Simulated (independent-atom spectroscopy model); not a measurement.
# X-ray reflectivity of Pd / InSb / AlN / Rh / SiO₂

Calculated: specular X-ray reflectivity by Parratt recursion with Névot-Croce roughness and Henke factors; no beam divergence or background; θ is the grazing angle of incidence, not 2θ. Photon energy 10000 eV; layers from the top.

```
layer  density (g/cm³)  thickness (nm)  roughness of its top (nm)
   Pd            10.42            2.14                       0.71
 InSb             5.01            16.9                       0.34
  AlN             3.24             3.5                       0.15
   Rh            11.35            2.21                       0.56
 SiO₂              2.2       substrate                       0.27
```

```
θ (°)  log₁₀ R
 0.08    -0.02
 0.11    -0.02
 0.14    -0.03
 0.17    -0.05
  0.2    -0.07
 0.23    -0.13
 0.26    -0.57
 0.29    -0.55
 0.32    -0.70
 0.35    -1.95
 0.38    -0.98
 0.41    -0.82
 0.44    -1.18
 0.47    -3.58
  0.5    -1.41
 0.53    -1.11
 0.56    -1.26
 0.59    -1.97
 0.62    -2.56
 0.65    -1.61
 0.68    -1.47
 0.71    -1.72
 0.74    -2.60
 0.77    -2.71
  0.8    -1.98
 0.83    -1.89
 0.86    -2.19
 0.89    -3.22
 0.92    -3.02
 0.95    -2.39
 0.98    -2.34
 1.01    -2.67
 1.04    -3.84
 1.07    -3.32
  1.1    -2.78
 1.13    -2.75
 1.16    -3.08
 1.19    -4.02
 1.22    -3.72
 1.25    -3.22
 1.28    -3.17
 1.31    -3.44
 1.34    -4.13
 1.37    -4.38
  1.4    -3.85
 1.43    -3.75
 1.46    -3.97
 1.49    -4.58
 1.52    -5.49
 1.55    -4.60
 1.58    -4.37
 1.61    -4.51
 1.64    -5.05
 1.67    -5.30
  1.7    -4.58
 1.73    -4.31
 1.76    -4.32
 1.79    -4.60
 1.82    -5.01
 1.85    -4.67
```

The reflectivity stays below one half from 0.26° on. Away from its ends the grid shows 11 minima deeper than 0.02 in log₁₀ R, and log₁₀ R is -4.7 at 1.85°.
